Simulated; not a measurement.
TePd (Cmcm), relaxed and computed with several functionals (plane waves, PAW).

```
functional  a (Å)  c (Å)  V (Å³/atom)  ΔH_f (eV/atom)
----------  -----  -----  -----------  --------------
PBE         3.855  4.096        20.96           -0.25
PBEsol      3.791  4.041        19.91           -0.29
r²SCAN      3.880  3.999        20.81           -0.23
```

Typed or built starts, not in the databases checked: TePd, Cmcm (Te on 4c, Pd on 4c). All cells were relaxed under the symmetry of their starts (and spin orders); stability against distortions was not tested throughout. Rows with no word on spin ran without spin polarisation. Spin–orbit coupling is left out wherever it is not named.

Potentials: the later of the program's two PAW sets.

The program is a plane-wave DFT code.

Formation energies count from the lowest solids of the elements computed at the same level, not from gases.
